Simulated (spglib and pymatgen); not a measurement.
```cif
data_Ga4S8Zn2
_chemical_formula_sum 'Zn2 Ga4 S8'
_space_group_name_H-M_alt 'I-4'
_space_group_IT_number 82
_space_group_name_Hall 'I -4'
_cell_length_a 5.30900
_cell_length_b 5.30900
_cell_length_c 10.41547
_cell_angle_alpha 90.000
_cell_angle_beta 90.000
_cell_angle_gamma 90.000
loop_
_atom_site_label
_atom_site_type_symbol
_atom_site_symmetry_multiplicity
_atom_site_Wyckoff_symbol
_atom_site_fract_x
_atom_site_fract_y
_atom_site_fract_z
_atom_site_occupancy
Zn1 Zn 2 d 0.50000 0.00000 0.25000 1
Ga1 Ga 2 a 0.00000 0.00000 0.00000 1
Ga2 Ga 2 c 0.00000 0.50000 0.25000 1
S1 S 8 g 0.25057 0.25911 0.11990 1
```

Q: What layers does a cut along (001) meet, and what is the surface unit cell?

A: Surface mesh 5.309 Å × 5.309 Å, angle 90.0°, area 28.19 Å². The stacking repeats (up to a lateral shift) every 5.208 Å. Layers (atoms within 0.1 Å grouped), per mesh:

| layer | height (Å) | atoms | gap to next (Å) |
|---|---|---|---|
| 1 | 0.00 | Ga Zn | 1.36 |
| 2 | 1.36 | S2 | 1.25 |
| 3 | 2.60 | Ga | 1.25 |
| 4 | 3.85 | S2 | 1.36 |

Coordinates from mp-5350 of the Materials Project (computed, not measured). Analysis: spglib and pymatgen, 0.01 Å.
